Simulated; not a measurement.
A starting guess for InSb:

```yaml
crystal:
  lattice:
    - [4.45507, 0.00000, 0.00000]
    - [-2.22753, 3.85820, 0.00000]
    - [0.00000, 0.00000, 6.20927]
  atoms:
    - { symbol: In, position: [0.00000, 0.00000, 0.00000] }
    - { symbol: In, position: [0.00000, 0.00000, 0.50000] }
    - { symbol: Sb, position: [0.33333, 0.66667, 0.25000] }
    - { symbol: Sb, position: [0.66667, 0.33333, 0.75000] }
```

Question: What pressure does the unnamed program at the PBE level (PAW) find here?

Answer: 7.5 GPa.

Question: Cell and atoms are relaxed under the start's symmetry. What changes?

Answer: The volume grows by 10.0 % and the energy changes by -127 meV/atom; space group P6_3/mmc. Structure at the end of this first relaxation, on a coarse k-mesh:
```yaml
crystal:
  lattice:
    - [4.25752, 0.00000, 0.00000]
    - [-2.12876, 3.68712, 0.00000]
    - [0.00000, 0.00000, 7.47743]
  atoms:
    - { symbol: In, position: [0.00000, 0.00000, 0.00000] }
    - { symbol: In, position: [0.00000, 0.00000, 0.50000] }
    - { symbol: Sb, position: [0.33333, 0.66667, 0.25000] }
    - { symbol: Sb, position: [0.66667, 0.33333, 0.75000] }
```

A made-up cell: these elements were put on the sites of a structure type; neither database checked (COD, Materials Project) lists it. It is not the phase usual at ambient conditions (space group No. 216). The PBE relaxation kept the symmetry of its start; whether a distortion lowers the energy is not shown. Spin–orbit coupling is left out wherever it is not named.

Potentials: the later of the program's two PAW sets.
